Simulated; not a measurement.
YAl₂F and its competing phases

The calculation used an electronic-structure code, DFT PBE, scalar-relativistic, plane waves, PAW. Settings: cutoff 420 eV, Γ-centred meshes spaced at most about 0.3 Å⁻¹, and about 0.25 Å⁻¹ or finer for metals (2π included), Gaussian smearing. No spin polarisation.

Energies over the elements count from the elements' standard structures at the same level (F₂ as a molecule), with no fitted energy shifts.

These are static total energies at zero pressure.

The competitors are the elements and 10 reference phases of this chemical system (from databases or known types, among them Y2Al, Y3Al, Y3Al2, Y5Al3, YAl, YAl2, YAl3, YF), relaxed at the same level; some compounds that the Crystallography Open Database lists aren't among them, so the margin is a lower bound.

The candidate was reached from: a relaxed cell, shaken at random and relaxed again.

Space group Pmmm (No. 47). a = 3.185 Å, b = 4.047 Å, c = 5.783 Å, α = 90.00°, β = 90.00°, γ = 90.00°
```csv
atom,site,symmetry,x,y,z
Y,1f,mmm,0.5000,0.5000,0.0000
Al,1g,mmm,0.0000,0.5000,0.5000
Al,1d,mmm,0.5000,0.0000,0.5000
F,1a,mmm,0.0000,0.0000,0.0000
```

Q: Is it stable, and against what?

A: Not stable. Its formation energy is -1.052 eV/atom. The lowest competing mixture at this composition is this:

```
phase         space group             source  share of atoms  ΔE_f (eV/atom)
 YAl3  P6_3/mmc (No. 194)  Materials Project          0.6667          -0.443
  YF3       Pnma (No. 62)                COD          0.3333          -4.114
```

The mixture lies at -1.667 eV/atom, and the candidate lies at least 0.61 eV/atom above it. The candidate matches no cell in the subsets of the Crystallography Open Database and the Materials Project at hand. The margin is far too high for a likely synthesis.
